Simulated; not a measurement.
TiPbO$_{3}$:
```cif
data_O3PbTi
_chemical_formula_sum 'Ti1 Pb1 O3'
_space_group_name_H-M_alt 'Pm-3m'
_space_group_IT_number 221
_space_group_name_Hall '-P 4 2 3'
_cell_length_a 3.91959
_cell_length_b 3.91959
_cell_length_c 3.91959
_cell_angle_alpha 90.000
_cell_angle_beta 90.000
_cell_angle_gamma 90.000
loop_
_atom_site_label
_atom_site_type_symbol
_atom_site_symmetry_multiplicity
_atom_site_Wyckoff_symbol
_atom_site_fract_x
_atom_site_fract_y
_atom_site_fract_z
_atom_site_occupancy
Ti1 Ti 1 b 0.50000 0.50000 0.50000 1
Pb1 Pb 1 a 0.00000 0.00000 0.00000 1
O1 O 3 c 0.00000 0.50000 0.50000 1
```

Relaxed with PBEsol. Independent-particle spectrum: no excitons, no local fields, no scissors shift; 0.1 eV broadening; ε₁ of the summed bands alone.

Q: Tabulate the dielectric function from plane-wave PAW PBEsol.

A: 

```csv
E (eV),ε₁ xx,ε₂ xx
0.0,8.69,0.00
0.3,8.72,0.00
0.6,8.83,0.00
0.9,9.01,0.00
1.2,9.29,0.00
1.5,9.71,0.00
1.8,10.35,0.03
2.1,11.29,0.16
2.4,12.89,0.42
2.7,16.07,4.22
3.0,13.19,6.04
3.3,13.79,7.25
3.6,13.79,10.68
3.9,8.72,14.98
4.2,5.61,13.78
4.5,1.57,9.77
4.8,3.82,7.33
5.1,5.31,10.33
5.4,2.54,9.94
5.7,1.89,8.58
6.0,3.10,8.69
6.3,3.11,9.37
6.6,-1.19,9.75
6.9,-1.24,8.03
7.2,-0.35,6.88
7.5,-1.27,8.32
7.8,-3.87,7.33
8.1,-3.84,5.48
8.4,-3.62,4.18
8.7,-3.00,3.19
9.0,-2.14,2.95
9.3,-3.10,3.20
9.6,-2.55,1.87
9.9,-1.96,1.38
10.2,-1.52,1.24
10.5,-1.28,1.07
10.8,-1.01,0.81
11.1,-0.63,0.57
11.4,-0.15,0.48
11.7,0.24,0.67
12.0,0.44,0.72
```

Q: From ε at 3.0 eV (xx: 13.19 + 6.04i), find n, k, the normal reflectivity and the absorption coefficient.

A: n = 3.72, k = 0.812, R = 35 %, α = 2kE/ħc = 250000 cm⁻¹.

With all bands, ε∞ without local fields is 8.94. DFPT, with local fields, gives 8.59.

This is a known high-temperature phase of the composition, computed here at zero pressure and temperature. The PBEsol relaxation kept the symmetry of its start. At this level the phase is dynamically unstable (imaginary phonons). No spin polarisation was allowed. Spin–orbit coupling is left out wherever it is not named.

Potentials: the earlier of the program's two PAW sets. The files were generated under PBE; for other functionals the program regenerates the frozen cores, and for LDA and PBEsol the local potential too.
